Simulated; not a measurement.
Relaxed Zr (space group P6/mmm):

```
CELL_PARAMETERS angstrom
      9.84784     0.00000     0.00000
     -2.46196     4.26424     0.00000
      0.00000     0.00000     3.08116
ATOMIC_POSITIONS crystal
  Zr 0.00000 0.00000 0.50000
  Zr 0.50000 0.00000 0.50000
  Zr 0.16667 0.66667 0.00000
  Zr 0.66667 0.66667 0.00000
  Zr 0.33333 0.33333 0.00000
  Zr 0.83333 0.33333 0.00000
```

A phonon eigenvector at M = (0.5, 0.0, 0.0) is frozen into this cell: atom i moves by Q times the vector below, so Q is the largest atomic displacement, in Å. The cell is held. (q is in reciprocal vectors of the primitive cell; the cell shown is doubled to hold the pattern.)

```csv
atom,x,y,z
Zr3,0.000,0.000,1.000
Zr4,0.000,0.000,-1.000
Zr5,0.000,0.000,1.000
Zr6,0.000,0.000,-1.000
```

Atoms not listed stay in place.

The numbers are results of LDA (plane waves to 420 eV, PAW, scalar-relativistic), not measurements. k mesh 11×11×15 (Γ-centred), Fermi-Dirac smearing 0.05 eV. The energy includes the smearing's −TS. With partly filled bands, energies and forces of such displacements shift with the k mesh and the smearing. The relaxation of Zr began in Ibam and ended in this group. This structure, from the Materials Project, is the ω phase of Zr, which forms under pressure; at ambient conditions the stable phase is hcp (space group No. 194). Zr is run without spin polarisation. Zr was relaxed with its symmetry unable to fall. ΔE is measured from the undisplaced structure.

| Q (Å) | ΔE (eV/cell) |
|---|---|
| -0.280 | 0.262 |
| -0.187 | 0.117 |
| -0.093 | 0.029 |
| 0.000 | 0.000 |
| 0.093 | 0.029 |
| 0.187 | 0.117 |
| 0.280 | 0.262 |

Which DFPT wavenumber at M = (0.5, 0.0, 0.0) belongs to this mode?
A. 71 cm⁻¹
B. 96 cm⁻¹
C. 115 cm⁻¹
D. 158 cm⁻¹

A, 71 cm⁻¹. The curvature of the scan gives 70 cm⁻¹

(A displaced cell: forces are minus the slopes of the energy, force constants its curvatures, and phonons follow from these.)
